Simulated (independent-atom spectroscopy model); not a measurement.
# X-ray reflectivity of Sn / GaAs

Calculated: specular X-ray reflectivity by Parratt recursion with Névot-Croce roughness and Henke factors; no beam divergence or background; θ is the grazing angle of incidence, not 2θ. Photon energy 6930.3 eV; layers from the top.

```tsv
layer	density (g/cm³)	thickness (nm)	roughness of its top (nm)
Sn	6.87	9.47	0.2
GaAs	5.32	substrate	0.35
```

```tsv
θ (°)	log₁₀ R
0.1	-0.03
0.15	-0.05
0.2	-0.07
0.25	-0.10
0.3	-0.14
0.35	-0.23
0.4	-0.52
0.45	-0.75
0.5	-1.01
0.55	-1.31
0.6	-1.64
0.65	-1.96
0.7	-2.20
0.75	-2.28
0.8	-2.29
0.85	-2.31
0.9	-2.36
0.95	-2.46
1	-2.60
1.05	-2.78
1.1	-2.98
1.15	-3.16
1.2	-3.26
1.25	-3.26
1.3	-3.23
1.35	-3.21
1.4	-3.23
1.45	-3.28
1.5	-3.38
1.55	-3.51
1.6	-3.66
1.65	-3.81
1.7	-3.91
1.75	-3.93
1.8	-3.90
1.85	-3.87
1.9	-3.85
1.95	-3.87
2	-3.93
2.05	-4.02
```

The reflectivity stays below one half from 0.4° on. Away from its ends the grid shows 2 minima deeper than 0.02 in log₁₀ R, and log₁₀ R is -4.0 at 2.05°.
